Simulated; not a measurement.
GeSe2:
```xyz
3
Lattice="1.8732 1.0815 5.4892 -1.8732 1.0815 5.4892 0.0000 -2.1630 5.4892" Properties=species:S:1:pos:R:3 pbc="T T T"
Ge     0.0000     0.0000    16.4440
Se     0.0000     0.0000     3.8530
Se     0.0000     0.0000     7.1494
```

Relaxed with PBE. Special points in fractions of this cell's reciprocal vectors: Γ (0.000, 0.000, 0.000); T (0.500, 0.500, 0.500); H2 (0.807, 0.193, 0.500); H0 (0.500, -0.193, 0.193); L (0.500, 0.000, 0.000); S0 (0.346, -0.346, 0.000); S2 (0.654, 0.000, 0.346); F (0.500, 0.000, 0.500).

List the band energies nearest the Fermi level at these points for DFT-PBE with PAW potentials.

In eV from the Fermi level; about four levels below and three above (degenerate sets whole), none deeper than 8.9 eV; points with the same levels are listed once.

| k | below | above |
|---|---|---|
| Γ | -1.14 -1.14 -0.94 -0.94 -0.53 | 3.22 3.22 4.54 |
| T | -6.40 -3.18 -1.79 -1.79 | 0.06 0.06 1.21 |
| H2 | -4.39 -3.98 -2.19 -1.25 | 0.63 2.32 5.26 |
| L | -3.49 -2.42 -2.41 -2.08 | 0.37 1.73 4.33 |
| S0 | -4.92 -3.28 -2.96 -0.76 | 0.31 2.88 4.77 |
| F | -3.42 -3.31 -2.14 -0.33 | 0.56 2.87 3.19 |

Space group R3m. The cell is a constructed one: a structure type filled with these elements; neither database checked (COD, Materials Project) lists it. Whether it is the stable phase at ambient conditions was not checked. The PBE relaxation kept the symmetry of its start; its stability against distortions is not shown here. A layered structure type, computed without a dispersion correction; here the layers sit close together and interact strongly, unlike in a van der Waals crystal. Spin–orbit coupling is left out wherever it is not named.

Potentials: the later of the program's two PAW sets.
